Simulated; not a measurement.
Problem. BaTiO$_{3}$ in space group Amm2 (No. 38; Ba on 2a, Ti on 2b, O on 4e, O on 2a) is relaxed with LDA in a plane-wave PAW code. What lattice parameters of the conventional cell result?

Solution. a = 3.924 Å, b = 5.588 Å, c = 5.598 Å.

Problem. Give the free coordinates with the occupied sites.

Solution. In one choice of origin and axes:

```tsv
atom	site	symmetry	x	y	z
Ba	2a	mm2	0.0000	0.0000	0.9983
Ti	2b	mm2	0.5000	0.5000	0.9883
O	4e	m..	0.5000	0.2472	0.2617
O	2a	mm2	0.0000	0.0000	0.5101
```

Problem. Is it a metal or does it have a gap at this level?

Solution. A gap of 2.03 eV, indirect.

This is a known low-temperature phase of the composition, computed here at zero pressure and temperature. The LDA relaxation kept the symmetry of its start. At this level the phase is dynamically unstable (imaginary phonons). The run is not spin-polarised. Spin–orbit coupling is left out wherever it is not named.

Potentials: the earlier of the program's two PAW sets. The files were generated under PBE; for other functionals the program regenerates the frozen cores, and for LDA and PBEsol the local potential too.
